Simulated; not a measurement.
AlPd (CsCl type), relaxed and computed with several functionals (plane waves, PAW).

```
functional  a (Å)  ΔH_f (eV/atom)  B₀ by P(V) fit (GPa)
----------  -----  --------------  --------------------
r²SCAN      3.052           -0.90                   170
PBEsol      3.042           -0.90                   170
PBE         3.076           -0.86                   154
```

Built on a structure type that need not be the filed one of that space group: AlPd, CsCl type. Standing as an ambient phase not checked: AlPd, CsCl type. All cells were relaxed under the symmetry of their starts (and spin orders); stability against distortions was not tested throughout. Named crystals with no word on spin ran without spin polarisation. Scalar-relativistic: spin–orbit coupling is off unless named, which matters more the heavier the elements.

Potentials: the earlier of the program's two PAW sets. The files were generated under PBE; for other functionals the program regenerates the frozen cores, and for LDA and PBEsol the local potential too.

The program is a plane-wave DFT code.

Formation energies count from the lowest solids of the elements computed at the same level, not from gases.
